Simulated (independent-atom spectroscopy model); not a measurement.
Calculated: specular X-ray reflectivity by Parratt recursion with Névot-Croce roughness and Henke factors; no beam divergence or background; θ is the grazing angle of incidence, not 2θ. Photon energy 17479.3 eV (λ = 0.7093 Å).

Q: A film of CuO lies on InP (density 4.81 g/cm³, roughness 0.46 nm). What thickness, density and surface roughness give this curve?

```
θ (°)  log₁₀ R
 0.06    -0.01
 0.07    -0.02
 0.08    -0.02
 0.09    -0.02
  0.1    -0.03
 0.11    -0.03
 0.12    -0.04
 0.13    -0.05
 0.14    -0.06
 0.15    -0.09
 0.16    -0.26
 0.17    -0.74
 0.18    -0.83
 0.19    -1.40
  0.2    -1.19
 0.21    -1.34
 0.22    -1.84
 0.23    -1.77
 0.24    -1.65
 0.25    -1.90
 0.26    -2.36
 0.27    -2.20
 0.28    -2.06
 0.29    -2.24
  0.3    -2.70
 0.31    -2.72
 0.32    -2.46
 0.33    -2.50
 0.34    -2.84
 0.35    -3.25
 0.36    -2.96
 0.37    -2.80
 0.38    -2.94
 0.39    -3.41
  0.4    -3.62
 0.41    -3.24
 0.42    -3.14
 0.43    -3.37
 0.44    -3.94
 0.45    -3.94
```

A: The curve was made with thickness 39.2 nm, density 6 g/cm³ and roughness 0.95 nm. In a fit the fringe spacing fixes the thickness, the fringe contrast, and the critical angle where the film's is the higher one, the density, and the decay at high angle the roughness. Three successive clear minima on this grid, from 0.31° to 0.4°, give λ/(2Δsin θ) ≈ 45 nm without a refraction correction.
